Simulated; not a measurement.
A scan (energy against volume; even scaling of the relaxed cell, symmetry kept) gave these values. These are r2SCAN (plane waves to 500 eV, PAW, scalar-relativistic) values and carry that method's errors.

* **Bulk modulus B₀ (third-order Birch-Murnaghan fit)**: 56.9 GPa
* **Pressure derivative B₀′ (fit)**: 5.1
* **Equilibrium volume of the fit**: 19.22 Å³/atom

Problem. Of these crystals, all scanned alike, which one is it?
A) CuCl (zinc blende)
B) GaAs (zinc blende)
C) hypothetical WGe₂ (fluorite type, space group Fm-3m)
D) CsCl (CsCl type)

Solution. A, CuCl (zinc blende). The others have, for the bulk modulus: GaAs 72.2 GPa, WGe2 129 GPa, CsCl 18.3 GPa

All were relaxed with their symmetry unable to fall. CuCl is run without spin polarisation. Spin-orbit coupling is left out. WGe2 is run without spin polarisation. WGe2 was placed on the fluorite prototype; in this space group it isn't among the measured cells at hand, so it is a hypothetical phase, unless it forms under other conditions.

(Under strain, the slope of the energy per volume gives the stress and its curvature an elastic modulus.)
